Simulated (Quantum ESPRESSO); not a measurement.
Rb2HfF6 (changed cell): field gradients at the nuclei

```yaml
crystal:
  lattice:
    - [6.07005, 0.00000, 0.00000]
    - [-3.03503, 5.25682, 0.00000]
    - [0.00000, 0.00000, 4.76819]
  atoms:
    - { symbol: Rb, position: [0.33333, 0.66667, 0.70241] }
    - { symbol: Rb, position: [0.66667, 0.33333, 0.29759] }
    - { symbol: Hf, position: [0.00000, 0.00000, 0.00000] }
    - { symbol: F, position: [0.84161, 0.15839, 0.77038] }
    - { symbol: F, position: [0.15839, 0.84161, 0.22962] }
    - { symbol: F, position: [0.84161, 0.68322, 0.77038] }
    - { symbol: F, position: [0.15839, 0.31678, 0.22962] }
    - { symbol: F, position: [0.31678, 0.15839, 0.77038] }
    - { symbol: F, position: [0.68322, 0.84161, 0.22962] }
```
The cell was made here from a computed Materials Project entry: Rb1 and its equivalents moved by 0.04 Å along (0.00, 0.00, 1.00), space group kept. The parent is Rb2HfF6 in P-3m1; whether this form has been observed was not checked. Stability against distortions was not tested. The run has no spin polarisation.

Convention: |Vzz| is the largest principal value, η_Q = (Vxx − Vyy)/Vzz, |C_Q| = |eQVzz/h|. Cores are frozen. Against all-electron runs on small test molecules, this scheme's |Vzz| missed by −6 to +4 % (−29 % in KF) on F. Rb, Hf had no test against all-electron runs. Spin–orbit coupling is left out, a limit on Hf.

Quadrupole moments taken as inputs (sizes, barn, from the tables of PySCF and pymatgen): ⁸⁵Rb 0.276, ¹⁷⁷Hf 3.37.

Task: What do the calculations give at each independent site (field gradients by a PBE PAW density (pw.x of a modified build of Quantum ESPRESSO, JTH datasets) with the all-electron reconstruction of Petrilli and co-workers, 22.5 Ha, k-mesh 4×4×5 through Γ)?

Result: 
```csv
site,site symmetry,Vzz (10²¹ V/m²),η_Q,∣C_Q∣ (MHz)
"Rb (atoms 1, 2)",3m,-1.20,0.00,7.99 (⁸⁵Rb)
Hf (atom 3),-3m,9.61,0.00,783 (¹⁷⁷Hf)
"F (atoms 4, 5, 6, 7, 8, 9)",m,2.38,0.38,–
```
